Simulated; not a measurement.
TaAs in space group I4_1md (No. 109; Ta on 4a, As on 4a) at seven volumes, DFT-LDA with PAW potentials, shape and atoms relaxed at each. One row is withheld.

| V (Å³/atom) | P (GPa) |
|---|---|
| 15.182 | 22.81 |
| 15.682 | ? |
| 16.183 | 6.43 |
| 16.683 | 0.00 |
| 17.184 | -5.48 |
| 17.684 | -10.15 |
| 18.185 | -14.13 |

Question: Fit the shown pressures and predict the withheld one.

Answer: P = (3/2)B₀(x^(7/2) − x^(5/2))[1 + (3/4)(B′ − 4)(x − 1)] with x = (V₀/V)^(2/3). Least squares on the six rows gives V₀ = 16.683 Å³/atom, B₀ = 197 GPa, B′ = 4.30. At V = 15.682, x = 1.0421 and P = 13.93 GPa. The run itself gave 13.98 GPa.

Symmetry was held in the LDA relaxation. The run is not spin-polarised. Spin–orbit coupling is left out wherever it is not named.

Potentials: the earlier of the program's two PAW sets. The files were generated under PBE; for other functionals the program regenerates the frozen cores, and for LDA and PBEsol the local potential too.
